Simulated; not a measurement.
An input:

Input:
```yaml
crystal:
  lattice:
    - [2.7574272285, 0.0, 0.0]
    - [-1.3787136142, 2.388002029, 0.0]
    - [0.0, 0.0, 4.4539179384]
  atoms:
    - { symbol: Re, position: [0.3333333333, 0.6666666667, 0.75] }
    - { symbol: Re, position: [0.6666666667, 0.3333333333, 0.25] }
kpoints:
  mp_grid: { grid: [17, 17, 9] }
  band_path:
    path:
      - [[0.0, 0.0, 0.0], [0.5, 0.0, 0.0], [0.3333333333, 0.3333333333, 0.0], [0.0, 0.0, 0.0], [0.0, 0.0, 0.5], [0.5, 0.0, 0.5], [0.3333333333, 0.3333333333, 0.5], [0.0, 0.0, 0.5]]  # Γ-M-K-Γ-A-L-H-A
      - [[0.5, 0.0, 0.5], [0.5, 0.0, 0.0]]  # L-M
      - [[0.3333333333, 0.3333333333, 0.5], [0.3333333333, 0.3333333333, 0.0]]  # H-K
    npoints: 12
basis: { xc_grid: 2 }
hamiltonian:
  xc: pbe
  dispersion: d3bj
  pseudopotentials: { kind: paw }
scf:
  n_extra_bands: 8
  convergence: { dr2_threshold: 0.0000000001 }
  occupations: { method: gaussian, width: 0.1 }
checkpoint: { write: metal.run }
output:
  forces: true
  stress: true
  eigenvalues: true
  cutoff_correction: 700 eV
  dos:
    e_range: [-15.0, 12.0]
    de: 0.05
    nscf_kmesh: { grid: [26, 26, 14] }
    projected: { site_lists: { cell: [Re] } }
```

How many symmetry operations and irreducible k-points will the run report?

24 operations, 165 of 2601 k-points.

With a cutoff of 420 eV, how many plane waves at Γ?

573.

It took around 20 core-seconds (rough) on shared server cores.

Space group P6_3/mmc (hcp (Mg type)). The cell was relaxed with PBE+D3(BJ) under the symmetry of its start. No spin polarisation was allowed. The pairwise dispersion correction was not fitted to metals. Scalar-relativistic: spin–orbit coupling is off unless named, which matters more the heavier the elements.

Potentials: the later of the program's two PAW sets.

The program is a plane-wave DFT code.
